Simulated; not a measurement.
Relaxed As (A7 type, space group R-3m):

```
As
1.0
    1.89173     1.09219     3.36977
   -1.89173     1.09219     3.36977
    0.00000    -2.18438     3.36977
As
2
Direct
  0.23028   0.23028   0.23028
  0.76972   0.76972   0.76972
```

Scan: atom 2 (As, nearest neighbour As at 2.535 Å; its periodic images, 3.78 Å or more away, move with it) is displaced along Cartesian [110], direction (0.707, 0.707, 0.000) in Cartesian axes, by s. The other atoms stay.

Method: PBE-D3(BJ) (plane waves to 420 eV, PAW, scalar-relativistic). k mesh 9×9×9 (Γ-centred), Fermi-Dirac smearing 0.05 eV. Energies are smeared free energies. Compression counts positive. With partly filled bands, energies and forces of such displacements shift with the k mesh and the smearing. F⊥ is the part of the force across the line. As was relaxed with its symmetry unable to fall, on an 11×11×11 mesh; the force of 0.017 eV/Å left at s = 0 comes from the coarser mesh of the scan, and |F⊥| at ±0.05 Å is no larger than it. The zero of ΔE is the undisplaced structure.

```tsv
s (Å)	|F⊥| (eV/Å)	ΔE (meV/cell)	P (GPa)
-0.250	(withheld)	(withheld)	2.0
-0.200	0.418	87	1.2
-0.150	0.232	47	0.7
-0.100	0.096	20	0.3
-0.050	0.015	5	0.1
0.000	0.017	0	0.0
0.050	0.015	5	0.1
0.100	0.094	18	0.2
0.150	0.219	39	0.6
0.200	0.386	67	1.0
0.250	0.581	104	1.6
```

Complete the blanks.


- -0.250, |F⊥| (eV/Å): 0.648
- -0.250, ΔE (meV/cell): 140

(For displaced atoms, the force is minus the slope of the energy, and its curvature is a force constant, which sets phonon frequencies.)
